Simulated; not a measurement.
ZnS (NiAs type, P6_3/mmc) at seven volumes, PBEsol (plane waves, PAW), shape and atoms relaxed at each. One row is withheld.

```json
[
 {"V (Å³/atom)": "14.564", "P (GPa)": "11.50", "gap on the k-mesh (eV)": "0.16"},
 {"V (Å³/atom)": "15.044", "P (GPa)": "7.02", "gap on the k-mesh (eV)": "0.20"},
 {"V (Å³/atom)": "15.524", "P (GPa)": "3.22", "gap on the k-mesh (eV)": "0.24"},
 {"V (Å³/atom)": "16.004", "P (GPa)": "0.01", "gap on the k-mesh (eV)": "0.28"},
 {"V (Å³/atom)": "16.484", "P (GPa)": "-2.72", "gap on the k-mesh (eV)": "0.31"},
 {"V (Å³/atom)": "16.964", "P (GPa)": "-5.03", "gap on the k-mesh (eV)": "0.32"},
 {"V (Å³/atom)": "17.444", "P (GPa)": "?", "gap on the k-mesh (eV)": "?"}
]
```

Problem. Fit the shown pressures and predict the withheld one.

Solution. P = (3/2)B₀(x^(7/2) − x^(5/2))[1 + (3/4)(B′ − 4)(x − 1)] with x = (V₀/V)^(2/3). Least squares on the six rows gives V₀ = 16.005 Å³/atom, B₀ = 98.5 GPa, B′ = 4.49. At V = 17.444, x = 0.9442 and P = -6.99 GPa. The run itself gave -6.99 GPa.

Problem. Do the same for the gap.

Solution. A parabola in y = ln(V/V₀) gives E_g = 0.28 + (1.0)y + (-3)y² eV; at y = 0.0861 that is 0.34 eV. The run gave 0.34 eV.

The start of the workflow was typed in or built on a structure type; neither database checked (COD, Materials Project) lists it. It is not the phase usual at ambient conditions (space group No. 186, 216). Symmetry was held in the PBEsol relaxation; phonons on a q-mesh show weakly imaginary modes.

Potentials: the earlier of the program's two PAW sets. The files were generated under PBE; for other functionals the program regenerates the frozen cores, and for LDA and PBEsol the local potential too.
